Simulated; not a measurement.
GaSb (nearly rock salt, R-3m) at seven volumes, DFT-r²SCAN with PAW potentials, shape and atoms relaxed at each. One row is withheld.

| V (Å³/atom) | P (GPa) |
|---|---|
| 21.494 | 7.52 |
| 22.202 | 4.56 |
| 22.911 | 2.08 |
| 23.619 | 0.00 |
| 24.328 | -1.75 |
| 25.037 | -3.18 |
| 25.745 | ? |

**Question.** Fit the shown pressures and predict the withheld one.

**Answer.** P = (3/2)B₀(x^(7/2) − x^(5/2))[1 + (3/4)(B′ − 4)(x − 1)] with x = (V₀/V)^(2/3). Least squares on the six rows gives V₀ = 23.619 Å³/atom, B₀ = 63.2 GPa, B′ = 4.94. At V = 25.745, x = 0.9442 and P = -4.40 GPa. The run itself gave -4.41 GPa.

The cell is a constructed one: a structure type filled with these elements; neither database checked (COD, Materials Project) lists it. It is not the phase usual at ambient conditions (space group No. 216). The cell lies within 0.15 Å of space group Fm-3m (rock salt), stretched slightly along the threefold axis; the stress on this shape is close to zero at the equilibrium volume. The r²SCAN relaxation kept the symmetry of its start; whether a distortion lowers the energy is not shown. Spin–orbit coupling is left out wherever it is not named.

Potentials: the later of the program's two PAW sets.
